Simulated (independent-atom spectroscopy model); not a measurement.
Simulated: angle-resolved photoelectron peak ratio of a uniform film on a substrate, with effective attenuation lengths from TPP-2M inelastic mean free paths (nominal band gaps) corrected for elastic scattering by the single-scattering albedo, Dirac-Hartree-Slater cross sections, magic-angle geometry in the dipole approximation. Angles are from the surface normal. Film MoSe₂ (6.09 g/cm³) on Al₂O₃ (3.95 g/cm³), photon energy 9251.7 eV, peaks Se 2s (film) and Al 1s (substrate).

Attenuation lengths: 9.54 nm for the film peak in the film, 9.65 nm for the substrate peak in the film and 12.7 nm in the substrate.

Q: The model is R = R∞·[1 − exp(−d/(L_f cos θ))]/exp(−d/(L_s cos θ)), with L_f and L_s the lengths of the film and substrate peaks in the film, and R∞ = 0.9898 the ratio of the two bulk signals. How thick is the film?

```tsv
emission angle (°)	film/substrate ratio
0	0.109
10	0.111
20	0.117
30	0.127
40	0.145
45	0.158
50	0.175
55	0.198
```

A: d = 1.0 nm. At normal emission 1 − exp(−d/L_f) = 0.0995 and exp(−d/L_s) = 0.902, which gives R ≈ 0.109.
